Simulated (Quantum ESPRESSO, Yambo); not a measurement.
**G0W0 results for AlP**

```
CELL_PARAMETERS angstrom
      3.86348     0.00000     0.00000
     -1.93174     3.34587     0.00000
      0.00000     0.00000     6.34144
ATOMIC_POSITIONS crystal
  Al 0.33333 0.66667 0.00007
  Al 0.66667 0.33333 0.50007
  P  0.33333 0.66667 0.37493
  P  0.66667 0.33333 0.87493
```

The geometry is that of Materials Project entry mp-8880, symmetrised and not relaxed again.

Starting point: norm-conserving PBE (Quantum ESPRESSO, 44 Ry, scalar-relativistic). G0W0 in Yambo: 6×6×2 Γ-centred k mesh, 179 bands and a 10 Ry block in the screening, 179 bands in G with the Bruneval-Gonze terminator, plasmon pole fitted at 27.2 eV.

- PBE gap along the band path: 1.94 eV
- PBE gap between the mesh's edge points (Γ → M): 1.94 eV
- G0W0 gap between the same points: 2.80 eV
- PBE smallest direct gap on the mesh (at Γ): 2.40 eV
- G0W0 direct gap at that point: 3.32 eV

```json
[
 {"k point": "Γ", "band": "VB", "E PBE (eV)": "0.00", "E QP (eV)": "-0.78", "shift (eV)": "-0.78", "Z": "0.77"},
 {"k point": "Γ", "band": "CB", "E PBE (eV)": "2.40", "E QP (eV)": "2.53", "shift (eV)": "0.13", "Z": "0.79"},
 {"k point": "A", "band": "VB", "E PBE (eV)": "-0.51", "E QP (eV)": "-1.33", "shift (eV)": "-0.82", "Z": "0.77"},
 {"k point": "A", "band": "CB", "E PBE (eV)": "3.22", "E QP (eV)": "3.36", "shift (eV)": "0.14", "Z": "0.79"},
 {"k point": "M", "band": "VB", "E PBE (eV)": "-0.85", "E QP (eV)": "-1.70", "shift (eV)": "-0.84", "Z": "0.77"},
 {"k point": "M", "band": "CB", "E PBE (eV)": "1.94", "E QP (eV)": "2.02", "shift (eV)": "0.07", "Z": "0.80"},
 {"k point": "H", "band": "VB", "E PBE (eV)": "-1.23", "E QP (eV)": "-2.09", "shift (eV)": "-0.86", "Z": "0.77"},
 {"k point": "H", "band": "CB", "E PBE (eV)": "3.10", "E QP (eV)": "3.23", "shift (eV)": "0.13", "Z": "0.79"}
]
```

Energies count from the PBE valence-band maximum.

Nearest settings tried, and what they do to the gap: 109 bands in W, 109 bands in G: -24 meV; 1 Ry block (11 vectors against 325): -269 meV. Not varied: mesh. So the settings aren't converged at that level.

This is not the ordinary phase of the substance; no match was found in the copy of COD used, and its stability was not checked.
